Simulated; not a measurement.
# Pa, settings compared

Run with:

```bash
dft run input.yaml --threads 1 --pin off --max-ram 2560MiB --backend cpu --events-out ev --progress --plain --runs-dir out
```

input.yaml:

```yaml
crystal:
  lattice:
    - [-1.96394, 1.96394, 1.61701]
    - [1.96394, -1.96394, 1.61701]
    - [1.96394, 1.96394, -1.61701]
  atoms:
    - { symbol: Pa, position: [0.0, 0.0, 0.0] }
  symmetry: { tolerance: 0.0003 }
kpoints:
  mp_grid: { grid: [7, 7, 7], shift: [0, 0, 0] }
magnetization:
  spin_polarized: false
scf:
  occupations: { method: fermi_dirac }
hamiltonian:
  pseudopotentials: { kind: paw }
  xc: r2scan
  hubbard:
    projectors: all-electron-ortho-atomic
    sites: [{ species: Pa, l: f, u_eff: 7.44 }]
basis:
  ecutwfc: 500
output:
  forces: true
  stress: true
  eigenvalues: true
```

Origin of the cell: a database entry, scaled a little.

The smearing width isn't typed, so it takes its default of 0.1 eV.

Output of this run (shortened):

```
Pa: projections on atomic orbitals take those of the free atom [Xe 4f14 5d10] 5f2 6s2 6p6 6d1 7s2, of charge +0.00 (hamiltonian.pseudopotentials.projection_atoms); the dataset's partial waves […]
band count auto-derived: 16, from the close of a first SCF at 11 (N_el = 13.0; filled up to band 7; 11 by the electrons, moments and atoms)
Pseudopotentials: kind: paw
Pseudopotential: Pa, paw, valence charge 13, recommended cutoff 500 eV (meta_gga), Pa.paw
Functional definition: r2SCAN
  exchange = r2scan_x(k0 = k0, k1 = k1, a1 = a1)
  correlation = r2scan_c
Crystal: 1 atoms, lattice volume = 24.948 Å³
Basis set: ecut = 500 eV, 637 PW (Γ), exchange–correlation on 96×96×96 points (64 copies of the dense FFT grid, shifted against one another)
Bands: 11, of which v1, the nominal top of the filled ones, is band 7 counted from 1 (6 counted from 0)
Symmetry: 16 space group operations
[… 5 lines left out …]
Initial density: superposition of atomic densities (chi_scale 0.1, normalization cell)
Functional: x = r2scan, c = r2scan; τ floored in thin density (d = 2e-4 eV/Å³)
SCF iter   1: F=—  HF=-13655.382161 eV  Δρ=1.28e-1  dr2=4.66e0  dr2_τ=3.38e-2
SCF iter   2: F=—  HF=-13654.245211 eV  Δρ=7.51e-2  dr2=1.60e0  dr2_τ=5.41e-2
SCF iter   3: F=—  HF=-13653.574669 eV  Δρ=1.36e-2  dr2=4.07e-2  dr2_τ=1.30e-3
SCF iter   4: F=—  HF=-13653.613962 eV  Δρ=2.95e-3  dr2=2.21e-3  dr2_τ=4.18e-5
SCF iter   5: F=—  HF=-13653.617483 eV  Δρ=9.15e-4  dr2=1.05e-4  dr2_τ=5.06e-6
SCF iter   6: F=—  HF=-13653.618470 eV  Δρ=7.94e-4  dr2=1.51e-4  dr2_τ=2.90e-6
SCF iter   7: F=—  HF=-13653.618532 eV  Δρ=1.47e-4  dr2=3.46e-6  dr2_τ=1.58e-7
SCF iter   8: F=—  HF=-13653.618531 eV  Δρ=3.28e-5  dr2=2.81e-7  dr2_τ=6.09e-9
SCF iter   9: F=-13653.618531 eV  HF=-13653.618531 eV  Δρ=7.04e-6  dr2=1.29e-8  dr2_τ=6.63e-10
SCF 2 converged in 2 iterations: F = -13653.618531 eV  dr2 = 2.18e-10
SCF converged after 11 iterations (9 of them on 11 bands)
Free energy (F): -13653.618531 eV
Harris-Foulkes:  -13653.618531 eV  (|F-HF|=2.33e-9)
Internal energy: -13653.568639 eV  (E = F + TS)
E sigma→0 (E₀):  -13653.593585 eV
Entropy (-TS):   -0.049892 eV (-49.892 meV/atom)
Fermi energy:    21.577869 eV
--- Per-component energies (eV) ---
  E_band       = 50.771493
  E_kinetic    = 254.477044
  E_local      = -257.566270  (includes V_loc(G=0)·N_el)
  E_nonlocal   = 164.451510
  E_hartree    = 81.362138
  E_xc         = -227.918867
  E_vxc        = -205.968897  (∫ρ·V_xc dr)
  E_hubbard    = 2.644583  (on-site DFT+U / exact-exchange correction)
  E_vhub       = 2.409825  (the Hubbard potential's part of the band-sum identity)
  E_paw        = -12470.258312  (= ΣΔE_a)
  E_vpaw       = -80.713936  (= ΣTr[D̂ρ^β])
  E_aug_tail   = 0.000001  (compensation charges beyond the density's cutoff)
  E_vtau       = 10.958064  (kinetic-family band-sum trace: ∫τ·v_τ [+ j·A + Jᵃ·Aᵃ] dr)
  E_ewald      = -1200.957412
  E_core_change = 0.196945  (= ΣΔE_core)
  E_smearing   = -0.049892  (= −TS)
  Σ components = -13653.618531   (vs F -13653.618531, Δ=0.00e0)
--- Forces (eV/Å), atoms counted from 1 ---
  atom   1  Pa     0.000000     0.000000    -0.000000
  max |Σ_I F_I| component: 0.0 eV/Å
--- Stress (GPa, compression-positive) ---
       19.783310       0.000000      -0.000000
        0.000000      19.783310      -0.000000
        0.000000       0.000000      24.446710
  P = ⅓ Tr σ = 21.3378 GPa (213.378 kbar)
Occupation matrices written to <dir>
```

The same input was run again with these changes:

1. `scf.n_extra_bands` default → 4; `kpoints.mp_grid.shift` [0, 0, 0] → [0.5, 0.5, 0.5]
2. `hamiltonian.dispersion` default → d3bjatm
3. `scf.occupations.method` fermi_dirac → tetrahedron
4. `magnetization` { spin_polarized: false } → { spin_polarized: true } (starts: small); `scf.occupations.method` fermi_dirac → gaussian; `scf.occupations.width` default → 0.025; typed moments: Pa1 0.2

```
 run        end  SCF iterations  P (GPa)  max force component (eV/Å)  moment (μB)  ΔE(σ→0) (meV/atom)
base  converged              11    21.34                       0.000            –                   0
   1  converged               8    24.10                       0.000            –                5.55
   2  converged              11    20.14                       0.000            –                   –
   3  converged              10    21.76                       0.000            –              -36.73
   4  converged              32    22.64                       0.000         0.32               -8.34
```

Energies are compared only where functional, datasets, charge and starting cell are the same.

Caveats of the base run: no moments, though an odd count or open d shells may carry them; no spin-orbit coupling, though heavy elements are present; the k mesh is coarse if the cell is a metal.

Run 3: forces and stress under tetrahedra may miss the slope of the energy.
Run 4: one start, so the magnetic state may not be the lowest.

The base run took 3.9 s on 1 thread of Intel(R) Xeon(R) 6975P-C (Granite Rapids) (shared host), peak memory 0.47 GiB, from the program's own first density.
